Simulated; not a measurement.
A hypothetical carbon network of four-bonded atoms with three-membered rings (neither graphite nor lonsdaleite), in space group P6_3/mmc (No. 194; C on 6h), under volume change, plane-wave PAW r²SCAN, shape and atoms relaxed at each volume.

```csv
V (Å³/atom),E − E(relaxed) (meV/atom),P (GPa),gap on the k-mesh (eV)
6.519,[?],[?],2.38
6.733,29.1,22.77,2.49
6.948,6.9,10.60,2.47
7.163,0.0,0.00,2.44
7.378,[?],[?],[?]
7.593,24.3,-17.29,2.40
7.808,52.2,-24.29,2.39
```

### Question
Fill in the missing entries.

### Answer

- 6.519, E − E(relaxed) (meV/atom): 68.8
- 6.519, P (GPa): 36.74
- 7.378, E − E(relaxed) (meV/atom): 6.3
- 7.378, P (GPa): -9.24
- 7.378, gap on the k-mesh (eV): 2.42

### Question
What does a third-order Birch–Murnaghan fit give for V₀, B₀ and B′?

### Answer
V₀ = 7.16 Å³/atom, B₀ = 329 GPa, B′ = 3.6.

The start of the workflow was typed in or built on a structure type. Its sites differ from those of the usual phase in this space group: another stacking or structure type. The r²SCAN relaxation kept the symmetry of its start; whether a distortion lowers the energy is not shown.

Potentials: the earlier of the program's two PAW sets. The files were generated under PBE; for other functionals the program regenerates the frozen cores, and for LDA and PBEsol the local potential too.
